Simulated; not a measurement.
TaTe:
```
CELL_PARAMETERS angstrom
      3.37739     0.00000     0.00000
      0.00000     3.37739     0.00000
      0.00000     0.00000     3.37739
ATOMIC_POSITIONS crystal
  Ta 0.00000 0.00000 0.00000
  Te 0.50000 0.50000 0.50000
```

Relaxed with PBEsol. Special points in fractions of this cell's reciprocal vectors: Γ (0.000, 0.000, 0.000); X (0.000, 0.500, 0.000); M (0.500, 0.500, 0.000); R (0.500, 0.500, 0.500).

**Question.** List the band energies nearest the Fermi level at these points for plane-wave PAW PBEsol.

**Answer.** In eV from the Fermi level; about four levels below and three above (degenerate sets whole), none deeper than 8.9 eV; points with the same levels are listed once.

```json
[
 {"k": "Γ", "below": "-3.01 -3.01 -1.48 -1.48 -1.48", "above": "1.43 1.43 1.43"},
 {"k": "X", "below": "-3.10 -3.10 -2.15", "above": "1.62 2.84 4.33"},
 {"k": "M", "below": "-6.09 -6.09 -3.56 -0.34 -0.34", "above": "0.53 1.58 3.27"},
 {"k": "R", "below": "-6.99 -6.99 -6.99", "above": "1.55 1.55 1.55"}
]
```

Space group Pm-3m (CsCl type). The start of the workflow was typed in or built on a structure type; neither database checked (COD, Materials Project) lists it. Its standing as an ambient phase is unchecked. The cell was relaxed with PBEsol under the symmetry of its start; of distortions, only those at the zone centre were tested. The run is not spin-polarised. With an odd number of electrons in the cell and no spin polarisation, the count alone makes it a metal. Scalar-relativistic: spin–orbit coupling is off unless named, which matters more the heavier the elements.

Potentials: the earlier of the program's two PAW sets. The files were generated under PBE; for other functionals the program regenerates the frozen cores, and for LDA and PBEsol the local potential too.
